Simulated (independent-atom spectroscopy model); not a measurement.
# Simulated characterisation of Yb₂ZnS₄

Density 5.123 g/cm³ (from a DFT-relaxed cell); formula mass 540 g/mol; mass fractions Yb 64.1 %, Zn 12.1 %, S 23.8 %.

**Electron-excited X-ray lines.** Simulated for a thin foil from relativistic binary-encounter-Bethe cross sections with tabulated yields, Coster-Kronig feeding and branching; no absorption or detector response. Only a fixed set of main lines is modelled (Kα, Kβ; from Sc Lℓ, Lη, Lα, Lβ1-4,6,15, Lγ1-3; from Gd Mα and Mβ, which are rough), and Siegbahn partners within 80 eV are merged at their weighted mean. Lines under 0.5 % are left out.

Conditions: 80 keV beam, spectrum up to 20 keV.

Peaks as energy (keV) (assignment, relative intensity): 0.884 (Zn Lℓ, 1.6), 0.907 (Zn Lη, 0.55), 1.012 (Zn Lα1,2, 27.6), 1.035 (Zn Lβ1, 10.7), 1.107 (Zn Lβ3,4, 1.4), 1.522 (Yb Mα1,2, 91.2), 1.570 (Yb Mβ, 23.5), 2.307 (S Kα1,2, 100.0), 2.464 (S Kβ1,3, 6.2), 6.545 (Yb Lℓ, 2.0), 7.411 (Yb Lα1,2, 45.5), 7.580 (Yb Lη, 0.50), 8.313 (Yb Lβ4, 3.6), 8.402 (Yb Lβ1, 18.7), 8.537 (Yb Lβ3, 4.8), 8.631 (Zn Kα1,2, 20.8), 8.757 (Yb Lβ2,15, 7.8), 9.572 (Zn Kβ1,3, 2.8), 9.780 (Yb Lγ1, 3.3), 10.121 (Yb Lγ2,3, 2.1).

**Electron mean free paths.** Computed with TPP-2M (inelastic) and free-atom Dirac partial waves (elastic, transport); the effective attenuation length for overlayers is L = λ(1 − 0.738 ω) with albedo ω = λ/(λ + λ_tr). The TPP-2M gap parameter is set to 0, which shortens the paths if the solid is an insulator. Both formulas are extrapolated above 2 keV.

TPP-2M valence count per formula unit: 52; free-electron plasmon energy 20.2 eV.

```tsv
energy (eV)	inelastic λ (nm)	elastic (nm)	transport (nm)	albedo	attenuation length (nm)
190	0.657	0.555	1.97	0.250	0.536
200	0.675	0.570	2.04	0.249	0.551
286	0.831	0.687	2.59	0.243	0.682
700	1.53	1.11	5.23	0.226	1.27
1000	2.00	1.36	7.54	0.209	1.69
3000	4.76	2.64	29.4	0.140	4.27
5000	7.25	3.68	60.0	0.108	6.68
8000	10.8	5.06	120	0.082	10.1
```

**X-ray fluorescence.** Calculated with the Sherman equation for a thick sample under monochromatic light: primary fluorescence only, ideal detector. Only a fixed set of main lines is modelled (Kα, Kβ; from Sc Lℓ, Lη, Lα, Lβ1-4,6,15, Lγ1-3; from Gd Mα and Mβ, which are rough), and Siegbahn partners within 80 eV are merged at their weighted mean. Lines under 1 keV or 0.3 % are left out.

Conditions: 17.479 keV photons, incidence 45°, take-off 45° from the surface.

```tsv
energy (keV)	assignment	relative intensity	depth (μm)
1.522	Yb Mα1,2	2.1	0.83
1.570	Yb Mβ	0.32	0.45
2.307	S Kα1,2	0.38	0.63
6.545	Yb Lℓ	3.5	5.2
7.411	Yb Lα1,2	100.0	6.6
7.580	Yb Lη	1.7	6.9
8.313	Yb Lβ4	13.7	8.1
8.402	Yb Lβ1	75.4	8.2
8.456	Yb Lβ6	1.3	8.3
8.537	Yb Lβ3	19.0	8.5
8.631	Zn Kα1,2	80.6	8.6
8.757	Yb Lβ2,15	22.7	8.8
9.572	Zn Kβ1,3	7.7	6.0
9.780	Yb Lγ1	9.1	5.6
10.121	Yb Lγ2,3	4.8	4.9
```

The depth is the 1/e sampling depth of each line in this geometry.
